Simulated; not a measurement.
Si (diamond, Fd-3m) at seven volumes, r²SCAN (plane waves, PAW), scaled uniformly. One row is withheld.

| V (Å³/atom) | P (GPa) | gap on the k-mesh (eV) |
|---|---|---|
| 18.352 | 11.15 | 0.60 |
| 18.958 | 6.84 | 0.67 |
| 19.563 | 3.16 | 0.73 |
| 20.168 | 0.00 | 0.79 |
| 20.773 | ? | ? |
| 21.378 | -4.99 | 0.89 |
| 21.983 | -6.95 | 0.93 |

**Question.** Fit the shown pressures and predict the withheld one.

**Answer.** P = (3/2)B₀(x^(7/2) − x^(5/2))[1 + (3/4)(B′ − 4)(x − 1)] with x = (V₀/V)^(2/3). Least squares on the six rows gives V₀ = 20.170 Å³/atom, B₀ = 96.8 GPa, B′ = 4.20. At V = 20.773, x = 0.9806 and P = -2.68 GPa. The run itself gave -2.69 GPa.

**Question.** Do the same for the gap.

**Answer.** A parabola in y = ln(V/V₀) gives E_g = 0.79 + (1.8)y + (-2)y² eV; at y = 0.0295 that is 0.84 eV. The run gave 0.84 eV.

The cell was relaxed with r²SCAN under the symmetry of its start; phonons on a q-mesh show no instability.

Potentials: the earlier of the program's two PAW sets. The files were generated under PBE; for other functionals the program regenerates the frozen cores, and for LDA and PBEsol the local potential too.
